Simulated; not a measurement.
A geometry of NiSb away from equilibrium: the start of the relaxation of a relaxed NiSb cell, doubled along one cell vector, shaken by Gaussian noise of σ = 0.08 Å a coordinate. All values below come from PBE (plane waves to 420 eV, PAW, scalar-relativistic). Γ-centred k-mesh 10×5×10 on the run's cell (coarser than for final values), Fermi–Dirac smearing 0.05 eV.

```xyz
4
Lattice="3.2636 0.0000 0.0000 0.0000 6.5272 0.0000 0.0000 0.0000 3.2636" Properties=species:S:1:pos:R:3 pbc="T T T"
Ni     1.6901     1.5805     1.5640
Ni     1.5152     4.9085     1.5219
Sb     0.1249    -0.1101    -0.0616
Sb     0.0406     3.3620    -0.0160
```

Which atoms carry the largest force, and which way does it point?

1.39 eV/Å, on Sb3 (atoms numbered as listed); on Sb3 its components are (-0.23, 1.37, -0.06).

What is the pressure?

+1.9 GPa, compression positive.

No spin polarisation in the result. A magnetic state may lie lower.

The end of the path is a generated cell of NiSb: the first start was made by placing the elements on the sites of a structure type, and the end was not matched to a known phase here, so it may be hypothetical.
